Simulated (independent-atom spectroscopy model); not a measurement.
Ion backscattering of Lu₂Be₂SiO₇

Material: Lu₂Be₂SiO₇, density 6.817 g/cm³ (from a DFT-relaxed cell). Calculated for a thin film: kinematic factor at the mean atomic weight, Rutherford cross section in the laboratory frame with L'Ecuyer screening, area = atoms × cross section. Energy loss, isotope splitting and nuclear resonances are left out, resolution is ideal, and atoms about as light as the ion give no peak.

Conditions: 1.5 MeV ⁴He ions, scattering angle 170°.

```csv
energy (keV),assignment,relative intensity,kinematic factor,cross section (b/sr)
225,Be,0.21,0.1502,0.0242
544,O,4.0,0.3625,0.132
849,Si,1.9,0.5657,0.439
1370,Lu,100.0,0.9132,11.5
```

Question: How do the shares of the listed intensity compare with the atomic fractions?

Answer: Lu: 94.2 % of the intensity, 16.7 % of the atoms; O: 3.8 % of the intensity, 58.3 % of the atoms; Si: 1.8 % of the intensity, 8.3 % of the atoms; Be: 0.2 % of the intensity, 16.7 % of the atoms. The Rutherford cross section grows roughly as Z².
